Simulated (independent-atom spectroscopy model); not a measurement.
# X-ray reflectivity of Cr / Rh / SrTiO₃

Model calculation of the specular X-ray reflectivity by Parratt recursion with Névot-Croce roughness and Henke factors; no beam divergence or background; θ is the grazing angle of incidence, not 2θ. Photon energy 17479.3 eV; layers from the top.

```tsv
layer	density (g/cm³)	thickness (nm)	roughness of its top (nm)
Cr	6.62	3.24	0.94
Rh	11.39	5.37	0.24
SrTiO₃	5.12	substrate	0.72
```

| θ (°) | log₁₀ R |
| --- | --- |
| 0.1 | -0.01 |
| 0.15 | -0.06 |
| 0.2 | -0.34 |
| 0.25 | -1.00 |
| 0.3 | -2.09 |
| 0.35 | -2.66 |
| 0.4 | -2.91 |
| 0.45 | -4.08 |
| 0.5 | -3.74 |
| 0.55 | -3.26 |
| 0.6 | -3.29 |
| 0.65 | -3.58 |
| 0.7 | -4.07 |
| 0.75 | -4.66 |
| 0.8 | -4.85 |
| 0.85 | -4.75 |
| 0.9 | -4.71 |
| 0.95 | -4.78 |
| 1 | -4.92 |
| 1.05 | -5.11 |
| 1.1 | -5.29 |
| 1.15 | -5.41 |
| 1.2 | -5.48 |
| 1.25 | -5.54 |
| 1.3 | -5.62 |
| 1.35 | -5.72 |
| 1.4 | -5.83 |
| 1.45 | -5.94 |
| 1.5 | -6.04 |
| 1.55 | -6.13 |
| 1.6 | -6.22 |
| 1.65 | -6.31 |
| 1.7 | -6.40 |
| 1.75 | -6.50 |
| 1.8 | -6.59 |
| 1.85 | -6.68 |
| 1.9 | -6.77 |
| 1.95 | -6.87 |
| 2 | -6.96 |
| 2.05 | -7.05 |

The reflectivity stays below one half from 0.2° on. Away from its ends the grid shows 2 minima deeper than 0.02 in log₁₀ R, and log₁₀ R is -7.0 at 2.05°.
